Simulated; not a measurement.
Here is the system:

AlBW:
```xyz
6
Lattice="1.5860 -6.9064 0.0000 1.5860 6.9064 0.0000 0.0000 0.0000 3.0821" Properties=species:S:1:pos:R:3 pbc="T T T"
Al     1.5860    -2.7595     0.7705
Al     1.5860     2.7595     2.3116
B      1.5860    -0.4722     0.7705
B      1.5860     0.4722     2.3116
W      1.5860     5.6603     2.3116
W      1.5860    -5.6603     0.7705
```

This is the LDA-relaxed structure.

**Question.** All from the unnamed program at the LDA level (PAW), unless another level is named. Predict the electronic character.

**Answer.** metallic (no gap).

**Question.** Predict the density of states at the Fermi level.

**Answer.** 0.19 states/eV per atom (mean over ±0.08 eV).

**Question.** Give the formation energy from the elements (no fitted shifts).

**Answer.** -33 kJ/mol of atoms.

Space group Cmcm. The workflow started from a Materials Project entry (that database holds measured and hypothetical structures alike); the Crystallography Open Database files this formula in space group No. 63, but the cells were not matched. Whether it is the stable phase at ambient conditions was not checked. Symmetry was held in the LDA relaxation; its stability against distortions is not shown here. The run is not spin-polarised. The references are the lowest solids computed at this level, not always the standard phases. Spin–orbit coupling is left out wherever it is not named.

Potentials: the later of the program's two PAW sets.
